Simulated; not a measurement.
LiNbO₃:
```xyz
10
Lattice="2.5913 1.4961 4.5494 -2.5913 1.4961 4.5494 0.0000 -2.9921 4.5494" Properties=species:S:1:pos:R:3 pbc="T T T"
Li     0.0000     0.0000    10.2361
Li     0.0000     0.0000     3.4120
Nb     0.0000     0.0000     0.0000
Nb     0.0000     0.0000     6.8241
O     -0.6241     1.4961     7.9614
O      0.6241    -1.4961     5.6867
O     -0.9836    -1.2885     7.9614
O      0.9836     1.2885     5.6867
O      1.6077    -0.2076     7.9614
O     -1.6077     0.2076     5.6867
```

Relaxed with PBEsol. Special points in fractions of this cell's reciprocal vectors: Γ (0.000, 0.000, 0.000); T (0.500, 0.500, 0.500); H2 (0.761, 0.239, 0.500); H0 (0.500, -0.239, 0.239); L (0.500, 0.000, 0.000); S0 (0.369, -0.369, 0.000); S2 (0.631, 0.000, 0.369); F (0.500, 0.000, 0.500).

List the band energies nearest the valence-band maximum at these points for PBEsol with spin–orbit coupling in a plane-wave PAW code.

In eV from the valence-band maximum; about four levels below and three above (degenerate sets whole), none deeper than 8.9 eV; points with the same levels are listed once.

| k | below | above |
|---|---|---|
| Γ | -0.21 -0.21 -0.05 -0.05 | 2.57 2.57 2.62 2.62 |
| T | -0.31 -0.31 -0.31 -0.31 | 4.23 4.23 4.23 4.23 |
| H2 | -0.36 -0.36 -0.36 -0.36 | 3.52 3.52 3.56 3.56 |
| L | -0.24 -0.24 -0.24 -0.24 | 4.18 4.18 4.18 4.18 |
| S0 | -0.42 -0.42 -0.19 -0.19 | 3.13 3.13 3.77 3.77 |
| F | -0.29 -0.29 -0.29 -0.29 | 2.55 2.55 3.67 3.67 |

Space group R-3c. The workflow started from a Materials Project entry (that database holds measured and hypothetical structures alike); the Crystallography Open Database files this formula in space group No. 167, but the cells were not matched. It is not the phase usual at ambient conditions (space group No. 161). Symmetry was held in the PBEsol relaxation; whether a distortion lowers the energy is not shown. The run is not spin-polarised.

Potentials: the earlier of the program's two PAW sets. The files were generated under PBE; for other functionals the program regenerates the frozen cores, and for LDA and PBEsol the local potential too.
